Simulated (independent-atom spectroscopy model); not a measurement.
# X-ray reflectivity of Ta / AlN / GaAs

Calculated: specular X-ray reflectivity by Parratt recursion with Névot-Croce roughness and Henke factors; no beam divergence or background; θ is the grazing angle of incidence, not 2θ. Photon energy 8047.8 eV; layers from the top.

```
layer  density (g/cm³)  thickness (nm)  roughness of its top (nm)
   Ta            15.98            5.99                       0.88
  AlN                3            1.64                       0.55
 GaAs             5.32       substrate                        0.4
```

(θ (°), log₁₀ R): (0.100, -0.02), (0.150, -0.03), (0.200, -0.04), (0.250, -0.05), (0.300, -0.07), (0.350, -0.15), (0.400, -0.23), (0.450, -0.33), (0.500, -0.45), (0.550, -0.60), (0.600, -0.79), (0.650, -1.02), (0.700, -1.31), (0.750, -1.66), (0.800, -2.12), (0.850, -2.82), (0.900, -4.63), (0.950, -3.30), (1.000, -2.83), (1.050, -2.66), (1.100, -2.60), (1.150, -2.63), (1.200, -2.71), (1.250, -2.83), (1.300, -3.01), (1.350, -3.23), (1.400, -3.50), (1.450, -3.80), (1.500, -4.10), (1.550, -4.25), (1.600, -4.24), (1.650, -4.18), (1.700, -4.15), (1.750, -4.16), (1.800, -4.21), (1.850, -4.29), (1.900, -4.42), (1.950, -4.57), (2.000, -4.74), (2.050, -4.94), (2.100, -5.14), (2.150, -5.33), (2.200, -5.49), (2.250, -5.63), (2.300, -5.74), (2.350, -5.83), (2.400, -5.94), (2.450, -6.05), (2.500, -6.18), (2.550, -6.33), (2.600, -6.48), (2.650, -6.64), (2.700, -6.79), (2.750, -6.92), (2.800, -7.04), (2.850, -7.13), (2.900, -7.19), (2.950, -7.24), (3.000, -7.27), (3.050, -7.29)

The reflectivity stays below one half from 0.45° on. Away from its ends the grid shows 2 minima deeper than 0.02 in log₁₀ R, and log₁₀ R is -7.3 at 3.05°.
